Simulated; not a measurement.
MoS2 with phosphorus replacing S: do the settings matter for the field gradients?

Cell: a supercell of MoS2 (space group P6_3/mmc) built from an entry of the Crystallography Open Database (COD), with all atoms left at the host's positions.

```
CELL_PARAMETERS angstrom
9.50700 0.00000 0.00000
-3.16900 5.48887 0.00000
0.00000 0.00000 12.32400
ATOMIC_POSITIONS crystal
Mo 0.11111 0.33333 0.25000
Mo 0.11111 0.83333 0.25000
Mo 0.44444 0.33333 0.25000
Mo 0.44444 0.83333 0.25000
Mo 0.77778 0.33333 0.25000
Mo 0.77778 0.83333 0.25000
Mo 0.22222 0.16667 0.75000
Mo 0.22222 0.66667 0.75000
Mo 0.55556 0.16667 0.75000
Mo 0.55556 0.66667 0.75000
Mo 0.88889 0.16667 0.75000
Mo 0.88889 0.66667 0.75000
P 0.11111 0.33333 0.62300
S 0.11111 0.83333 0.62300
S 0.44444 0.33333 0.62300
S 0.44444 0.83333 0.62300
S 0.77778 0.33333 0.62300
S 0.77778 0.83333 0.62300
S 0.22222 0.16667 0.12300
S 0.22222 0.66667 0.12300
S 0.55556 0.16667 0.12300
S 0.55556 0.66667 0.12300
S 0.88889 0.16667 0.12300
S 0.88889 0.66667 0.12300
S 0.11111 0.33333 0.87700
S 0.11111 0.83333 0.87700
S 0.44444 0.33333 0.87700
S 0.44444 0.83333 0.87700
S 0.77778 0.33333 0.87700
S 0.77778 0.83333 0.87700
S 0.22222 0.16667 0.37700
S 0.22222 0.66667 0.37700
S 0.55556 0.16667 0.37700
S 0.55556 0.66667 0.37700
S 0.88889 0.16667 0.37700
S 0.88889 0.66667 0.37700
```

Atoms are numbered from 1 in the order listed; like atoms form one site, named after its first atom.

Reference run. All values are calculated (DFT, PBE, plane waves and PAW, scalar-relativistic, 420 eV cutoff, Γ-centred 3×4×2 k-points, Fermi–Dirac smearing 0.01 eV, cell charge -1), not measured.

(1) The input is changed as follows: `scf.eigensolver.kind`: not typed → davidson. What happens to V_zz (10²¹ V/m²) and η?

## Answers

(1) 

```
site  atom  V_zz reference  η reference  V_zz changed  η changed
 Mo7     7           -9.07         0.06         -9.07       0.06
 Mo9     9           -7.03         0.24         -7.03       0.24
Mo10    10           -6.91         0.17         -6.91       0.17
Mo11    11           -8.91         0.11         -8.91       0.11
Mo12    12           -6.82         0.11         -6.82       0.11
   P    13           -6.21         0.01         -6.21       0.01
 S14    14           -5.23         0.07         -5.23       0.07
 S16    16           -5.08         0.14         -5.08       0.14
 S25    25           -4.97         0.01         -4.97       0.01
 S26    26           -4.55         0.04         -4.55       0.04
 S28    28           -4.78         0.22         -4.78       0.22
 S31    31           -5.15         0.02         -5.15       0.02
```

All printed values agree. The table leaves out 18 of the 30 sites, with |V_zz| up to 7.87; their tensors move by 0.01 at most along any direction. Mixing, solver and start steer the path to self-consistency, not the state that is reached here. SCF iterations: 13 and 13.

On the reference run: The defect repeats with the cell of 36 atoms, so it feels its images: sites between two images don't show the values beside a lone defect, and zeros or small values of η there can come from the images' arrangement. Mo and S carry a gradient in the pure host already, so the values there aren't the defect's effect alone. A uniform background compensates the cell's charge. Without spin–orbit coupling (the program notes it for Mo) the gradients can shift by some per cent, and by up to a factor of two, as the program warns. The neighbours have not yet relaxed around the defect (largest force 0.88 eV/Å), so a real crystal will differ.

Time and hardware: of two timed runs behind this (inputs of 36 atoms), the shorter took 99 s of wall time and the longer 2.4 min, on 4 threads of Arm Neoverse V1. Launch command: `dft run input.yaml --threads 4 --pin off --max-ram 8192MiB --backend cpu --events-out ev --progress --plain --runs-dir out`. The machines were shared with other jobs. The program was a development build.
